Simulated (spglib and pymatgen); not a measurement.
Space group P2₁3 (No. 198); a = b = c = 4.686 Å, α = β = γ = 90.00°

| atom | site | symmetry | x | y | z |
|---|---|---|---|---|---|
| Si | 4a | .3. | 0.8419 | 0.8419 | 0.8419 |
| Rh | 4a | .3. | 0.1533 | 0.1533 | 0.1533 |

Problem. List the spots of the zero-order Laue zone for the beam along [210].

Solution. one of each Friedel pair, out to 0.98 1/Å (kinematic intensities, thin crystal, no double diffraction; above 0.5 % of the strongest):

```tsv
hkl	g (1/Å)	d (Å)	I (%)
002	0.427	2.343	92
1 -2 0	0.477	2.096	26
1 -2 1	0.523	1.913	90
1 -2 -1	0.523	1.913	90
1 -2 2	0.640	1.562	25
1 -2 -2	0.640	1.562	25
1 -2 3	0.798	1.252	100
1 -2 -3	0.798	1.252	100
004	0.854	1.172	81
2 -4 0	0.954	1.048	7.9
2 -4 1	0.978	1.023	9.0
2 -4 -1	0.978	1.023	9.0
1 -2 4	0.978	1.023	9.0
1 -2 -4	0.978	1.023	9.0
```

Coordinates from mp-1483 of the Materials Project (computed, not measured). By spglib and pymatgen, symprec 0.01 Å.
